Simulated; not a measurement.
NiTe: computed property card

NiTe:
```xyz
2
Lattice="3.3074 0.0000 0.0000 0.0000 3.3074 0.0000 0.0000 0.0000 3.3074" Properties=species:S:1:pos:R:3 pbc="T T T"
Ni     0.0000     0.0000     0.0000
Te     1.6537     1.6537     1.6537
```

Space group Pm-3m (No. 221), CsCl type; conventional cell a = b = c = 3.3074 Å, α = β = γ = 90.00°.

Method: PBE (plane waves, PAW). The cell and atoms are relaxed at this level. Other levels are named where they apply.

Cell and energy:

```yaml
volume_per_atom: 18.09 Å³
density: 8.55 g/cm³
Formation energy from the elements (no fitted shifts): 27 kJ/mol of atoms
```

Electronic structure:

```yaml
electronic_character: metallic (no gap)
Density of states at the Fermi level: 0.60 states/eV per atom (mean over ±0.08 eV)
Gap with spin–orbit coupling: none (metallic)
```

Magnetism:

```yaml
magnetic_order: non-magnetic (starting moments vanished)
```

Mechanics:

```yaml
Bulk modulus (Birch–Murnaghan fit): 98.0 GPa
Pressure derivative B′: 4.9
```

The start of the workflow was typed in or built on a structure type; neither database checked (COD, Materials Project) lists it. COD files the formula under space group No. 194, so this cell is another polymorph or a model. Its standing as an ambient phase is unchecked. Symmetry was held in the PBE relaxation; whether a distortion lowers the energy is not shown. The workflow began spin-polarised and lost its moments. Its formation energy is positive at this level, so the cell may be metastable or incomplete. The references are the lowest solids computed at this level, not always the standard phases. Spin–orbit coupling is left out wherever it is not named.

Potentials: the later of the program's two PAW sets.
